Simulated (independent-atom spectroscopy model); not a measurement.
X-ray reflectivity of CuO / Ga₂O₃ / GaAs

Simulated: specular X-ray reflectivity by Parratt recursion with Névot-Croce roughness and Henke factors; no beam divergence or background; θ is the grazing angle of incidence, not 2θ. Photon energy 10000 eV; layers from the top.

| layer | density (g/cm³) | thickness (nm) | roughness of its top (nm) |
| --- | --- | --- | --- |
| CuO | 6.25 | 23.2 | 0.6 |
| Ga₂O₃ | 5.29 | 4.48 | 0.57 |
| GaAs | 5.32 | substrate | 0.37 |

(θ (°), log₁₀ R): (0.080, -0.02), (0.110, -0.04), (0.140, -0.05), (0.170, -0.06), (0.200, -0.08), (0.230, -0.12), (0.260, -0.22), (0.290, -0.53), (0.320, -1.11), (0.350, -1.19), (0.380, -1.43), (0.410, -1.82), (0.440, -1.92), (0.470, -1.92), (0.500, -2.10), (0.530, -2.42), (0.560, -2.56), (0.590, -2.47), (0.620, -2.53), (0.650, -2.80), (0.680, -3.09), (0.710, -3.02), (0.740, -2.94), (0.770, -3.07), (0.800, -3.40), (0.830, -3.56), (0.860, -3.41), (0.890, -3.39), (0.920, -3.58), (0.950, -3.88), (0.980, -3.93), (1.010, -3.82), (1.040, -3.84), (1.070, -4.02), (1.100, -4.28), (1.130, -4.34), (1.160, -4.25), (1.190, -4.25), (1.220, -4.40), (1.250, -4.67), (1.280, -4.78), (1.310, -4.65), (1.340, -4.61), (1.370, -4.77), (1.400, -5.10), (1.430, -5.21), (1.460, -5.01), (1.490, -4.97), (1.520, -5.17), (1.550, -5.56), (1.580, -5.58), (1.610, -5.37), (1.640, -5.37), (1.670, -5.62), (1.700, -5.97), (1.730, -5.93), (1.760, -5.78), (1.790, -5.82), (1.820, -6.05), (1.850, -6.30)

The reflectivity stays below one half from 0.29° on. Away from its ends the grid shows 9 minima deeper than 0.02 in log₁₀ R, and log₁₀ R is -6.3 at 1.85°.
